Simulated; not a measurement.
Rigid (100) slab of LiPb, space group Pm-3m (No. 221):

```yaml
crystal:
  lattice:
    - [3.57614, 0.00000, 0.00000]
    - [0.00000, 3.57614, 0.00000]
    - [0.00000, 0.00000, 25.94035]
  atoms:
    - { symbol: Li, position: [0.50000, 0.50000, 0.32767] }
    - { symbol: Pb, position: [0.00000, 0.00000, 0.39660] }
    - { symbol: Li, position: [0.50000, 0.50000, 0.46553] }
    - { symbol: Pb, position: [0.00000, 0.00000, 0.53651] }
    - { symbol: Li, position: [0.50000, 0.50000, 0.59992] }
    - { symbol: Pb, position: [0.00000, 0.00000, 0.66750] }
```

Theory: DFT PBE, scalar-relativistic, plane waves, PAW. Cutoff 420 eV; k points 8×8×1 on the computed 7-atom cell (Γ-centred); Gaussian smearing, width 0.10 eV; no spin polarisation. The cell repeats along c with a dipole correction in the vacuum.

An adatom of Cu is held over the places (i/4, j/4) of the 1×1 surface cell, counted from the highest atom (Pb), and only its height relaxes; one adatom per 12.8 Å².

Task: What is the energy landscape, counted from the lowest point of this grid?

Result: Energies in eV:

```
i j=0   j=1   j=2   j=3
0  0.97  0.90  0.60  0.90
1  0.90  0.83  0.48  0.83
2  0.60  0.48  0.00  0.48
3  0.90  0.83  0.48  0.83
```

Heights over the highest slab atom in Å:

| i | j=0 | j=1 | j=2 | j=3 |
| --- | --- | --- | --- | --- |
| 0 | 2.56 | 2.39 | 1.94 | 2.39 |
| 1 | 2.39 | 2.20 | 1.67 | 2.20 |
| 2 | 1.94 | 1.67 | 1.05 | 1.67 |
| 3 | 2.39 | 2.20 | 1.67 | 2.20 |

Spin–orbit coupling is left out, which can shift energies with elements as heavy as these.

Wall-clock times, where recorded: PBE cell relaxation (2 atoms), 3.5 s on 2 threads of Intel Xeon 6975P-C (Granite Rapids); PBE relaxation (7 runs, 6 to 7 atoms), 44 s to 2.7 min each on one thread (processor not recorded). Each time covers all that its run computed. Some hosts were shared with other jobs. The program was a development build.
